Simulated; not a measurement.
According to the unnamed program at the r²SCAN level (PAW), W3N in the A15 (Cr3Si type) structure (Pm-3n) relaxes to a = 4.803 Å. Against the elements it lies at 1.36 eV/atom, with no fitted shifts.

Electronic character: metallic (no gap). Gap from r²SCAN with spin–orbit coupling: none (metallic). The magnetic state found is non-magnetic (starting moments vanished).

The bulk modulus is 262 GPa. The relaxed-ion elastic constants in GPa are C11 = 377, C12 = 203, C44 = -88.5. Bader charges are W +0.36, N -1.09 e.

The start of the workflow was typed in or built on a structure type; neither database checked (COD, Materials Project) lists it. It is a hypothetical cell. The cell was relaxed with r²SCAN under the symmetry of its start. At this level the phase is mechanically unstable. The workflow began spin-polarised and lost its moments. Its formation energy is positive at this level, so it is also unstable against separation into the elements; with a negative C44 it is not even metastable in this structure. As this level gives no gap, shear constants depend on the k-mesh and smearing (Fermi–Dirac, 0.1 eV here). The references are the lowest solids computed at this level, not always the standard phases (solids in place of the gases). Scalar-relativistic: spin–orbit coupling is off unless named, which matters more the heavier the elements.

Potentials: the earlier of the program's two PAW sets. The files were generated under PBE; for other functionals the program regenerates the frozen cores, and for LDA and PBEsol the local potential too.
